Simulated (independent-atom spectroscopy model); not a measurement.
# EuEr₂S₄: ion backscattering

Material: EuEr₂S₄, density 6.206 g/cm³ (from a DFT-relaxed cell). Calculated for a thin film: kinematic factor at the mean atomic weight, Rutherford cross section in the laboratory frame with L'Ecuyer screening, area = atoms × cross section. Energy loss, isotope splitting and nuclear resonances are left out, resolution is ideal, and atoms about as light as the ion give no peak.

Input settings:

```yaml
task: "rbs"
elements: ["Eu", "Er", "S"]
counts: [1, 2, 4]
density: 6.206   # g/cm^3
ion: "H"
ion_energy: 0.3   # MeV
scattering_angle: 170   # deg
```

Conditions: 0.3 MeV ¹H ions, scattering angle 170°.

```tsv
energy (keV)	assignment	relative intensity	kinematic factor	cross section (b/sr)
264.8	S	11.5	0.8827	3.71
292.2	Eu	43.1	0.9740	55.6
292.9	Er	100.0	0.9764	64.5
```
